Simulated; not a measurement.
TiAs₄Ge₂:
```
CELL_PARAMETERS angstrom
      3.79227     0.00000     0.00000
     -1.89613     3.28420     0.00000
      0.00000     0.00000    46.00000
ATOMIC_POSITIONS crystal
  As 0.33333 0.66667 0.39186
  Ge 0.66667 0.33333 0.41656
  As 0.66667 0.33333 0.46938
  Ti 0.00000 0.00000 0.50000
  As 0.33333 0.66667 0.53062
  Ge 0.33333 0.66667 0.58344
  As 0.66667 0.33333 0.60814
```
The layer is periodic in x and y and isolated along z.

Relaxed with PBE.

Q: All from plane-wave PAW PBE, unless another level is named. Give the electronic character.

A: metallic.

Q: Next, the gap with spin–orbit coupling?

A: none.

Q: What about the work function?

A: 4.66 eV.

Space group P-3m1 (MA2Z4 (octahedral core, outer Z over the far inner Z)-type). The layer was typed in or built on a layer type; whether it exists free-standing was not checked. The PBE relaxation kept the symmetry of its start; its stability against distortions is not shown here. No spin polarisation was allowed. Spin–orbit coupling is left out wherever it is not named.

Potentials: the later of the program's two PAW sets.
